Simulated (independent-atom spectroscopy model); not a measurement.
## Angle-resolved photoemission from 2.6 nm Ga₂O₃ on Al₂O₃

Model calculation of the angle-resolved photoelectron peak ratio of a uniform film on a substrate, with effective attenuation lengths from TPP-2M inelastic mean free paths (nominal band gaps) corrected for elastic scattering by the single-scattering albedo, Dirac-Hartree-Slater cross sections, magic-angle geometry in the dipole approximation. Angles are from the surface normal. Film Ga₂O₃ (5.63 g/cm³) on Al₂O₃ (3.95 g/cm³), photon energy 9251.7 eV, peaks Ga 2s (film) and Al 1s (substrate).

Attenuation lengths: 9.84 nm for the film peak in the film, 9.55 nm for the substrate peak in the film and 12.7 nm in the substrate.

The ratio is R = R∞·[1 − exp(−d/(L_f cos θ))]/exp(−d/(L_s cos θ)), with L_f and L_s the first two lengths and R∞ = 0.9690 the ratio of the bulk signals, which holds the third.

```
emission angle (°)  film/substrate ratio
                 0                 0.295
                10                 0.301
                20                 0.317
                30                 0.349
                40                 0.403
                45                 0.444
                50                 0.499
                55                 0.575
```
